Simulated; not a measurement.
**Calculated with an electronic-structure code: HfGeTe, vacancy hop by nudged elastic band**

The command:

```bash
dft run input.yaml --threads 4 --pin off --max-ram 8192MiB --backend cpu --events-out ev --progress --plain --runs-dir out
```

input.yaml:

```yaml
crystal:
  lattice:
    - [7.858936, 0.0, 0.0]
    - [0.0, 7.858936, 0.0]
    - [0.0, 0.0, 8.630615]
  atoms:
    - { symbol: Hf, position: [-0.00125994, 0.25415057, 0.23813436] }
    - { symbol: Hf, position: [0.25225243, -0.00119159, 0.76338272] }
    - { symbol: Te, position: [-0.00331466, 0.25007568, 0.62001061] }
    - { symbol: Te, position: [0.25495149, 0.0002496, 0.3796553] }
    - { symbol: Ge, position: [-0.00178966, -0.00123252, 0.00010911] }
    - { symbol: Ge, position: [0.24670731, 0.2509844, -0.00447498] }
    - { symbol: Hf, position: [0.00277074, 0.74786671, 0.23980256] }
    - { symbol: Hf, position: [0.25150289, 0.50174706, 0.76232613] }
    - { symbol: Te, position: [-0.00354964, 0.74648574, 0.62023822] }
    - { symbol: Te, position: [0.25276336, 0.50095242, 0.37928756] }
    - { symbol: Ge, position: [0.00115214, 0.49983558, 0.00153319] }
    - { symbol: Ge, position: [0.24807079, 0.75134995, -0.00373153] }
    - { symbol: Hf, position: [0.75305897, -0.00299026, 0.76125434] }
    - { symbol: Te, position: [0.49631574, 0.24557184, 0.6192871] }
    - { symbol: Te, position: [0.74832479, -0.00238971, 0.37875025] }
    - { symbol: Ge, position: [0.50288743, -0.00247147, 0.00074349] }
    - { symbol: Ge, position: [0.75215138, 0.24800289, 0.0014887] }
    - { symbol: Hf, position: [0.50528153, 0.750871, 0.24019429] }
    - { symbol: Hf, position: [0.75040993, 0.49749035, 0.75491792] }
    - { symbol: Te, position: [0.50131977, 0.7463424, 0.61385621] }
    - { symbol: Te, position: [0.75199876, 0.50119958, 0.37719353] }
    - { symbol: Ge, position: [0.49805719, 0.50276233, 0.00243645] }
    - { symbol: Ge, position: [0.74888728, 0.74914916, 0.00082101] }
kpoints:
  mp_grid: { grid: [2, 2, 2] }
magnetization:
  spin_polarized: false
scf:
  occupations: { method: cold, width: 0.15 }
hamiltonian:
  pseudopotentials: { kind: paw }
  xc: pbe
basis:
  ecutwfc: 420
neb:
  images: 5
  relax_end_points: true
  climbing: true
  f_tol: 0.05
  max_iterations: 40
  order_check: false
  final_atoms:
    - { symbol: Hf, position: [-0.49807027, 0.25492778, 0.24014967] }
    - { symbol: Hf, position: [0.25225243, -0.00119159, 0.76338272] }
    - { symbol: Te, position: [-0.00331466, 0.25007568, 0.62001061] }
    - { symbol: Te, position: [0.25495149, 0.0002496, 0.3796553] }
    - { symbol: Ge, position: [-0.00178966, -0.00123252, 0.00010911] }
    - { symbol: Ge, position: [0.24670731, 0.2509844, -0.00447498] }
    - { symbol: Hf, position: [0.00277074, 0.74786671, 0.23980256] }
    - { symbol: Hf, position: [0.25150289, 0.50174706, 0.76232613] }
    - { symbol: Te, position: [-0.00354964, 0.74648574, 0.62023822] }
    - { symbol: Te, position: [0.25276336, 0.50095242, 0.37928756] }
    - { symbol: Ge, position: [0.00115214, 0.49983558, 0.00153319] }
    - { symbol: Ge, position: [0.24807079, 0.75134995, -0.00373153] }
    - { symbol: Hf, position: [0.75305897, -0.00299026, 0.76125434] }
    - { symbol: Te, position: [0.49631574, 0.24557184, 0.6192871] }
    - { symbol: Te, position: [0.74832479, -0.00238971, 0.37875025] }
    - { symbol: Ge, position: [0.50288743, -0.00247147, 0.00074349] }
    - { symbol: Ge, position: [0.75215138, 0.24800289, 0.0014887] }
    - { symbol: Hf, position: [0.50528153, 0.750871, 0.24019429] }
    - { symbol: Hf, position: [0.75040993, 0.49749035, 0.75491792] }
    - { symbol: Te, position: [0.50131977, 0.7463424, 0.61385621] }
    - { symbol: Te, position: [0.75199876, 0.50119958, 0.37719353] }
    - { symbol: Ge, position: [0.49805719, 0.50276233, 0.00243645] }
    - { symbol: Ge, position: [0.74888728, 0.74914916, 0.00082101] }
```

Origin of the cell: a database entry, scaled a little.

The cell is 2×2×1 cells of HfGeTe with one Hf taken out; atom 1 (Hf) hops into the empty site, 3.90 Å away before the end points are relaxed. All atoms were shaken by about 0.02 Å first.

Output (shortened):

```
Warning: neb: disabling space-group detection — the band's intermediate images generally break the endpoint symmetry, so no spatial operation reduces the k-mesh or symmetrises the density, ex […]
Pseudopotentials: kind: paw
Pseudopotential: Hf, paw, valence charge 26, recommended cutoff 420 eV (normal), Hf.paw
Pseudopotential: Te, paw, valence charge 16, recommended cutoff 420 eV (normal), Te.paw
Pseudopotential: Ge, paw, valence charge 14, recommended cutoff 420 eV (normal), Ge.paw
Functional definition: PBE
  exchange = pbe_x(kappa = kappa, mu = beta*pi^2/3)
  correlation = pbe_c(beta = beta)
parallel-image band execution: 4 concurrent image workers
NEB image 0
Crystal: 23 atoms, lattice volume = 533.052 Å³
Basis set: ecut = 420 eV, 10445 PW (Γ), exchange–correlation on 108×108×120 points (8 copies of the dense FFT grid, shifted against one another)
[… 9 lines left out …]
Initial density: superposition of atomic densities (neutral atoms: chi_scale 0, normalization atom), corrected by the library's trained network
Functional: x = pbe(κ = 0.804, μ = 0.219515), c = pbe(β = 0.066725)
SCF iter   1: F=—  HF=-200261.181150 eV  Δρ=4.20e-3  dr2=1.99e-1
SCF iter   2: F=—  HF=-200261.166562 eV  S|Δr|=    0.00e0  Δρ=1.64e-3  dr2=3.20e-2  defer=2
SCF iter   3: F=—  HF=-200261.161996 eV  S|Δr|=    0.00e0  Δρ=7.63e-4  dr2=6.16e-3  defer=2
[… 3 lines left out …]
SCF iter   7: F=—  HF=-200261.160483 eV  S|Δr|=    0.00e0  Δρ=1.06e-5  dr2=1.12e-6  defer=2
SCF iter   8: F=—  HF=-200261.160483 eV  S|Δr|=    0.00e0  Δρ=3.86e-6  dr2=1.42e-7  defer=2
SCF iter   9: F=-200261.160483 eV  HF=-200261.160483 eV  S|Δr|=    0.00e0  Δρ=1.50e-6  dr2=1.78e-8
NEB iter   1: max|band force component| = 1.106e1 eV/Å  barrier→ = 10.9745 eV  barrier← = 10.9745 eV  Δτ_max = 0.2000 Å  (71 SCF iters)
NEB iter   2: max|band force component| = 8.423e0 eV/Å  barrier→ = 7.1399 eV  barrier← = 7.1399 eV  Δτ_max = 0.1978 Å  (48 SCF iters)
NEB iter   3: max|band force component| = 3.486e0 eV/Å  barrier→ = 4.8054 eV  barrier← = 4.8054 eV  Δτ_max = 0.1885 Å  (48 SCF iters)
NEB iter   4: max|band force component| = 1.488e0 eV/Å  barrier→ = 3.9349 eV  barrier← = 3.9349 eV  Δτ_max = 0.1974 Å  (45 SCF iters)
NEB iter   5: max|band force component| = 3.177e-1 eV/Å  barrier→ = 3.7614 eV  barrier← = 3.7614 eV  CI = image 3  Δτ_max = 0.0775 Å  (46 SCF iters)
NEB iter   6: max|band force component| = 1.751e-1 eV/Å  barrier→ = 3.7033 eV  barrier← = 3.7033 eV  CI = image 3  Δτ_max = 0.0238 Å  (41 SCF iters)
NEB iter   7: max|band force component| = 1.619e-1 eV/Å  barrier→ = 3.6936 eV  barrier← = 3.6936 eV  CI = image 3  Δτ_max = 0.0236 Å  (38 SCF iters)
NEB iter   8: max|band force component| = 6.743e-2 eV/Å  barrier→ = 3.6895 eV  barrier← = 3.6895 eV  CI = image 3  Δτ_max = 0.0236 Å  (36 SCF iters)
NEB iter   9: max|band force component| = 3.391e-2 eV/Å  barrier→ = 3.6885 eV  barrier← = 3.6885 eV  CI = image 3  Δτ_max = 0.0000 Å  (35 SCF iters)
--- NEB band (7 images, 9 band iterations, 408 SCF iterations, 65 more in tests of the images' electronic states and relaxations of end points) ---
  forward barrier  = 3.688522 eV
  backward barrier = 3.688529 eV
  lagrangian_above_aufbau_ev (what the smearing adds, to first order; not taken off the barriers): saddle image +0.000283 eV, end points -0.017637 and -0.017625 eV
  climbing image's point = of an order that was not read
  energies are F+E_penalty+E_count in eV, relative to image 0
  image     s (Å)  Δ vs image 0  max|band force component| (eV/Å)
      0    0.0000      0.000000                                 —
      1    0.8388      0.957923                          1.411e-2
      2    1.6774      3.122015                          3.391e-2
  *   3    2.5162      3.688522                          1.483e-2
      4    3.3502      3.101896                          1.029e-2
      5    4.1841      0.941853                          5.440e-3
      6    5.0180     -0.000007                                 —
```

The converged band:

```json
{"image": "0", "path over all atoms (Å)": "0.00", "ΔF (eV)": "0.000", "Hf x": "0.00", "y": "1.96", "z (Å)": "2.13"}
{"image": "1", "path over all atoms (Å)": "0.84", "ΔF (eV)": "0.958", "Hf x": "-0.51", "y": "1.96", "z (Å)": "1.99"}
{"image": "2", "path over all atoms (Å)": "1.68", "ΔF (eV)": "3.122", "Hf x": "-1.22", "y": "1.96", "z (Å)": "1.78"}
{"image": "3", "path over all atoms (Å)": "2.52", "ΔF (eV)": "3.689", "Hf x": "-1.97", "y": "1.96", "z (Å)": "1.63"}
{"image": "4", "path over all atoms (Å)": "3.35", "ΔF (eV)": "3.102", "Hf x": "-2.71", "y": "1.96", "z (Å)": "1.78"}
{"image": "5", "path over all atoms (Å)": "4.18", "ΔF (eV)": "0.942", "Hf x": "-3.42", "y": "1.96", "z (Å)": "1.99"}
{"image": "6", "path over all atoms (Å)": "5.02", "ΔF (eV)": "0.000", "Hf x": "-3.93", "y": "1.96", "z (Å)": "2.13"}
```

Highest image (3), forces in eV/Å:

```xyz
23
Lattice="7.859 0.000 0.000 0.000 7.859 0.000 0.000 0.000 8.631" Properties=species:S:1:pos:R:3:forces:R:3 pbc="T T T" image=3
Hf   -1.970    1.963    1.634    0.009    0.005   -0.001
Hf    1.969    0.049    6.733    0.001   -0.012    0.006
Te    0.081    1.960    5.507   -0.004    0.002    0.005
Te    1.969    0.105    2.955   -0.001   -0.003    0.001
Ge   -0.089    0.028    0.108   -0.011   -0.009    0.002
Ge    1.970    1.959    0.292    0.003   -0.001    0.015
Hf    0.077    5.890    2.255   -0.006    0.000   -0.009
Hf    1.969    3.870    6.733    0.001    0.013    0.004
Te    0.222    5.889    5.415    0.007    0.000   -0.013
Te    1.969    3.817    2.956   -0.001    0.004    0.003
Ge   -0.087    3.890    0.110   -0.010    0.009    0.003
Ge    1.968    5.888    0.101   -0.001   -0.002    0.003
Hf    5.899   -0.237    6.379   -0.004   -0.002   -0.001
Te    3.857    1.960    5.507    0.003    0.002    0.002
Te    5.897   -0.177    3.398    0.007   -0.008   -0.006
Ge    4.027    0.026    0.106   -0.004   -0.005   -0.003
Ge    5.895    1.955   -0.864    0.013   -0.013   -0.003
Hf    3.860    5.890    2.255    0.008    0.000   -0.002
Hf    5.899    4.153    6.383   -0.004    0.001    0.001
Te    3.716    5.889    5.415   -0.015    0.000   -0.011
Te    5.897    4.101    3.401    0.007    0.011   -0.006
Ge    4.026    3.893    0.108   -0.006    0.005   -0.002
Ge    5.898    5.889   -0.016    0.007    0.000    0.013
```

Barrier of this path: 3.69 eV forwards, 3.69 eV backwards, after 9 band iterations.

Caveats: no moments, though an odd count or open d shells may carry them; no spin-orbit coupling, though heavy elements are present; the k mesh is coarse if the cell is a metal; a small cell with a neutral vacancy and no spin, whose shape can make like sites unlike; the cell is held at a rescaled volume, and strain moves barriers; the hop was drawn among near neighbours and need not be the easiest path; few images and a loose tolerance, and neither the top nor the ends were tested for their order.

It ran for 54 min on 4 threads of Arm Neoverse N1 (shared host), peak memory 5.9 GiB, from the program's own first density.
